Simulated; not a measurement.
A starting guess for AlIr:

```
CELL_PARAMETERS angstrom
      0.00000     2.44015     2.44015
      2.44015     0.00000     2.44015
      2.44015     2.44015     0.00000
ATOMIC_POSITIONS crystal
  Ir 0.00000 0.00000 0.00000
  Al 0.50000 0.50000 0.50000
```

Problem. What pressure does the unnamed program at the PBE level (PAW) find here?

Solution. 19.8 GPa.

Problem. Cell and atoms are relaxed under the start's symmetry. What changes?

Solution. The volume grows by 10.7 % and the energy changes by -88 meV/atom; space group Fm-3m. Structure at the end of this first relaxation, on a 12×12×12 k-mesh:
```
CELL_PARAMETERS angstrom
      0.00000     2.52462     2.52462
      2.52462     0.00000     2.52462
      2.52462     2.52462     0.00000
ATOMIC_POSITIONS crystal
  Ir 0.00000 0.00000 0.00000
  Al 0.50000 0.50000 0.50000
```

The start of the workflow was typed in or built on a structure type; neither database checked (COD, Materials Project) lists this cell. It is a hypothetical rocksalt-type AlIr; the real compound has the CsCl structure. The PBE relaxation kept the symmetry of its start; whether a distortion lowers the energy is not shown. No spin polarisation was allowed. Scalar-relativistic: spin–orbit coupling is off unless named, which matters more the heavier the elements.

Potentials: the earlier of the program's two PAW sets.
